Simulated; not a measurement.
Consider the following.

As:
```cif
data_As2
_chemical_formula_sum 'As2'
_space_group_name_H-M_alt 'Im-3m'
_space_group_IT_number 229
_space_group_name_Hall '-I 4 2 3'
_cell_length_a 3.31485
_cell_length_b 3.31485
_cell_length_c 3.31485
_cell_angle_alpha 90.000
_cell_angle_beta 90.000
_cell_angle_gamma 90.000
loop_
_atom_site_label
_atom_site_type_symbol
_atom_site_symmetry_multiplicity
_atom_site_Wyckoff_symbol
_atom_site_fract_x
_atom_site_fract_y
_atom_site_fract_z
_atom_site_occupancy
As1 As 2 a 0.00000 0.00000 0.00000 1
```
(The calculation used a cell of 1 atom; values per cell refer to that cell.)

This is the PBEsol-relaxed structure.

### Question
All from the unnamed program at the PBEsol level (PAW), unless another level is named. Estimate the Poisson's ratio.

### Answer
0.38.

### Question
Predict the elastic constants (relaxed ions, GPa).

### Answer
C11 = 131, C12 = 72.3, C44 = 21.1.

The cell is a constructed one: a structure type filled with these elements; neither database checked (COD, Materials Project) lists it. It is not the phase usual at ambient conditions (space group No. 166). The cell was relaxed with PBEsol under the symmetry of its start; its stability against distortions is not shown here. As this level gives no gap, shear constants depend on the k-mesh and smearing (Fermi–Dirac, 0.1 eV here).

Potentials: the earlier of the program's two PAW sets. The files were generated under PBE; for other functionals the program regenerates the frozen cores, and for LDA and PBEsol the local potential too.
